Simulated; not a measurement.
A geometry of ZnCu away from equilibrium: step 10 of the relaxation of a generated trial cell of ZnCu in the AFLOW prototype AB_tI8_141_a_b ("40", as in NbP). Level of theory: PBE (plane waves to 420 eV, PAW, scalar-relativistic). Γ-centred k-mesh 15×15×15 on the run's cell (coarser than for final values), Fermi–Dirac smearing 0.05 eV.

```xyz
4
Lattice="-1.7907 1.7907 3.9876 1.7907 -1.7907 3.9876 1.7907 1.7907 -3.9876" Properties=species:S:1:pos:R:3:forces:R:3 pbc="T T T" free_energy=-19888.737 pressure_GPa=2.5
Zn     0.0000     1.7907     1.9938    0.0000    0.0000    0.0000
Zn     0.0000     0.0000     0.0000    0.0000    0.0000    0.0000
Cu     0.0000     0.0000     3.9876    0.0000    0.0000    0.0000
Cu     1.7907     0.0000     1.9938    0.0000    0.0000    0.0000
```

Positions in Å, forces in eV/Å, free energy of the cell in eV (comparable only within this code, potentials and settings). Largest force: all forces are below 0.005 eV/Å; the geometry lies 0.01 eV/atom above the end of its relaxation.

No spin polarisation in the result.

The run could not lose the symmetry of its start; a randomly shaken copy of 8 atoms returns to this structure.

All atoms sit on sites fixed by symmetry, so only the cell could relax.

The end of the path is a generated cell of ZnCu: the first start was made by placing the elements on the sites of a structure type, and the end was not matched to a known phase here, so it may be hypothetical. Known forms of ZnCu include space group No. 221.
